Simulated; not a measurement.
A generated cell, not matched to a known phase here, of Mg3Al5: Pmm2 (No. 25), oP8; a = 2.9556 Å, b = 4.8243 Å, c = 10.2237 Å, α = β = γ = 90.00°. Method: PBEsol (plane waves to 420 eV, PAW, scalar-relativistic). Element references, the lowest calculated here: Al (Fm-3m), Mg (P6₃/mmc).

Total energies (eV/atom, σ → 0; comparable only within this code, potentials and settings):

```csv
phase,E (eV/atom)
Mg3Al5 (Pmm2),-1044.830
Al (Fm-3m),-524.548
Mg (P6₃/mmc),-1912.052
```

Task: What is the formation energy of this Pmm2 form of Mg3Al5 from the elements?

Result: E_f = -1044.830 − [3 × (-1912.052) + 5 × (-524.548)] / 8 = 0.03 eV/atom (0.3 eV per formula unit).

The positive sign means that this cell is unstable against separation into Al and Mg. Other Mg–Al compounds were not calculated. Values are rounded to 0.01 eV/atom. Not shown to be the ambient phase of their composition (a lower form may be missing, and a cell relaxed within its start's symmetry can be a saddle point): Mg3Al5 (Pmm2). The compounds carry no spin polarisation.
